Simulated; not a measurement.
InGaP₂ in space group R3m (No. 160; In on 3a, Ga on 3a, P on 3a, P on 3a) at seven volumes, the unnamed program at the LDA level (PAW), shape and atoms relaxed at each. One row is withheld.

```json
[
 {"V (Å³/atom)": "20.135", "P (GPa)": "9.07", "gap on the k-mesh (eV)": "1.02"},
 {"V (Å³/atom)": "20.799", "P (GPa)": "?", "gap on the k-mesh (eV)": "?"},
 {"V (Å³/atom)": "21.463", "P (GPa)": "2.54", "gap on the k-mesh (eV)": "0.82"},
 {"V (Å³/atom)": "22.127", "P (GPa)": "0.00", "gap on the k-mesh (eV)": "0.68"},
 {"V (Å³/atom)": "22.790", "P (GPa)": "-2.16", "gap on the k-mesh (eV)": "0.54"},
 {"V (Å³/atom)": "23.454", "P (GPa)": "-3.98", "gap on the k-mesh (eV)": "0.40"},
 {"V (Å³/atom)": "24.118", "P (GPa)": "-5.52", "gap on the k-mesh (eV)": "0.26"}
]
```

Q: Fit the shown pressures and predict the withheld one.

A: P = (3/2)B₀(x^(7/2) − x^(5/2))[1 + (3/4)(B′ − 4)(x − 1)] with x = (V₀/V)^(2/3). Least squares on the six rows gives V₀ = 22.126 Å³/atom, B₀ = 77.8 GPa, B′ = 4.50. At V = 20.799, x = 1.0421 and P = 5.53 GPa. The run itself gave 5.54 GPa.

Q: Do the same for the gap.

A: A parabola in y = ln(V/V₀) gives E_g = 0.68 + (-4.3)y + (-7)y² eV; at y = -0.0618 that is 0.92 eV. The run gave 0.96 eV. The parabola misses because the gap doesn't follow one smooth curve: it rises almost evenly on compression down to this volume, then much more slowly to 1.02 eV at the smallest. Such a kink is expected where another conduction-band valley becomes the lowest, though the band edges' k-points aren't shown here.

The first step of the workflow began from a Materials Project structure, measured or hypothetical; the Crystallography Open Database copy checked does not list it. With In and Ga taken as one species the cell has the higher symmetry F-43m, so it may be an ordered model of a mixed-site phase. Its standing as an ambient phase is unchecked. Symmetry was held in the LDA relaxation; of distortions, only those at the zone centre were tested. Scalar-relativistic: spin–orbit coupling is off unless named, which matters more the heavier the elements.

Potentials: the later of the program's two PAW sets.
